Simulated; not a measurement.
InP:
```cif
data_In2P2
_chemical_formula_sum 'In2 P2'
_space_group_name_H-M_alt 'P 1'
_space_group_IT_number 1
_cell_length_a 4.16917
_cell_length_b 4.16917
_cell_length_c 6.84488
_cell_angle_alpha 90.000
_cell_angle_beta 90.000
_cell_angle_gamma 120.000
loop_
_space_group_symop_operation_xyz
  'x, y, z'
loop_
_atom_site_label
_atom_site_type_symbol
_atom_site_fract_x
_atom_site_fract_y
_atom_site_fract_z
_atom_site_occupancy
In1 In 0.66667 0.33333 0.50024 1
In2 In 0.33333 0.66667 0.00024 1
P1 P 0.66667 0.33333 0.87476 1
P2 P 0.33333 0.66667 0.37476 1
```

This is the r²SCAN-relaxed structure.

Problem. All from r²SCAN in a plane-wave PAW code, unless another level is named. Predict the Bader charges.

Solution. In +0.98, P -0.98 e.

Space group P6_3mc (wurtzite). The workflow started from a Materials Project entry (that database holds measured and hypothetical structures alike); the Crystallography Open Database copy checked does not list it. It is not the phase usual at ambient conditions (space group No. 216). The r²SCAN relaxation kept the symmetry of its start; its stability against distortions is not shown here.

Potentials: the later of the program's two PAW sets.
